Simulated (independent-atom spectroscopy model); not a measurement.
## Mn₃As₂: ion backscattering

Material: Mn₃As₂, density 7.182 g/cm³ (from a DFT-relaxed cell). Simulated ion backscattering from a thin film (Rutherford cross sections with L'Ecuyer screening, mean atomic weights, no energy loss or resonances); ideal resolution, and atoms about as light as the ion give no peak.

Conditions: 1 MeV ⁴He ions, scattering angle 120°.

```
energy (keV)  assignment  relative intensity  kinematic factor  cross section (b/sr)
         803          Mn                86.1            0.8033                  5.68
         852          As               100.0            0.8518                  9.89
```
